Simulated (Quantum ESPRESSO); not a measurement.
```yaml
crystal:
  lattice:
    - [2.13533, -6.02403, 0.00000]
    - [2.13533, 6.02403, 0.00000]
    - [0.00000, 0.00000, 4.25994]
  atoms:
    - { symbol: Sn, position: [0.12871, 0.87129, 0.25000] }
    - { symbol: Sn, position: [0.87129, 0.12871, 0.75000] }
    - { symbol: Se, position: [0.35327, 0.64673, 0.25000] }
    - { symbol: Se, position: [0.64673, 0.35327, 0.75000] }
```
Geometry: a computed entry of the Materials Project; it was not checked against measured cells. It is SnSe in Cmcm; whether this form has been observed was not checked. Stability against distortions was not tested. Forces on the atoms reach 0.19 eV/Å at this level.

A lattice sum over point charges, one formal value an element (Sn +2, Se -2), with no Sternheimer factor, costs far less than a self-consistent run. Taken along the main axis of each site's self-consistent tensor, it gives:

```tsv
site	V along that axis, point charges (a.u.)
Sn (atoms 1, 2)	0.006
Se (atoms 3, 4)	-0.002
```

Q: How do the values of PBE PAW (JTH datasets; density from pw.x of a modified build of Quantum ESPRESSO, gradients reconstructed from it by a script) compare?

A: 
```json
[
 {"site": "Sn", "Vzz, PAW (a.u.)": "-1.300", "PAW over point charges": "-220"},
 {"site": "Se", "Vzz, PAW (a.u.)": "-0.057", "PAW over point charges": "–"}
]
```
Along that axis the sign differs on Sn.  Cores are frozen. Sn, Se had no test against all-electron runs. Spin–orbit coupling is left out, a limit on Sn.
